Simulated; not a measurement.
Polymorphs of CsCl, each relaxed with r²SCAN in a plane-wave PAW code:

A: rock salt (Fm-3m)
a = 7.0066 Å, b = 7.0066 Å, c = 7.0066 Å, α = 90.00°, β = 90.00°, γ = 90.00°

| atom | site | symmetry | x | y | z |
|---|---|---|---|---|---|
| Cs | 4a | m-3m | 0.0000 | 0.0000 | 0.0000 |
| Cl | 4b | m-3m | 0.5000 | 0.5000 | 0.5000 |

B: CsCl type (Pm-3m)
a = b = c = 4.1404 Å, α = β = γ = 90.00°

```
atom  site  symmetry       x       y       z
----  ----  --------  ------  ------  ------
Cs      1a      m-3m  0.0000  0.0000  0.0000
Cl      1b      m-3m  0.5000  0.5000  0.5000
```

### Question
Order them by energy per atom at 0 K (lowest first) at the level r²SCAN.

### Answer
B (+0 meV/atom), A (+4 meV/atom)

### Question
Give each one's gap.

### Answer
A 5.48 eV; B 5.91 eV.

Not the usual ambient phase: A. All cells were relaxed under the symmetry of their starts (and spin orders); stability against distortions was not tested throughout. Scalar-relativistic: spin–orbit coupling is off unless named, which matters more the heavier the elements.

Energies hold the estimated change up to a 700 eV cutoff; steps of a few meV lie near the error of the meshes.

Potentials: the later of the program's two PAW sets.
